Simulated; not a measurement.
Consider the following.

NaCl:
```cif
data_ClNa
_chemical_formula_sum 'Cl1 Na1'
_space_group_name_H-M_alt 'P 1'
_space_group_IT_number 1
_cell_length_a 3.99675
_cell_length_b 3.99675
_cell_length_c 3.99675
_cell_angle_alpha 60.000
_cell_angle_beta 60.000
_cell_angle_gamma 60.000
loop_
_space_group_symop_operation_xyz
  'x, y, z'
loop_
_atom_site_label
_atom_site_type_symbol
_atom_site_fract_x
_atom_site_fract_y
_atom_site_fract_z
_atom_site_occupancy
Cl1 Cl 0.00000 0.00000 0.00000 1
Na1 Na 0.50000 0.50000 0.50000 1
```

This is the HSE06-relaxed structure.

Question: All from plane-wave PAW HSE06, unless another level is named. Give the band gap.

Answer: 6.45 eV (direct).

Question: Predict the valence-band maximum.

Answer: at Γ.

Space group Fm-3m (rock salt). The HSE06 relaxation kept the symmetry of its start. The hybrid was solved on a coarse mesh, the path and, where they were found, the r²SCAN edge points; its band edges are the extreme levels among these.

Potentials: the later of the program's two PAW sets.
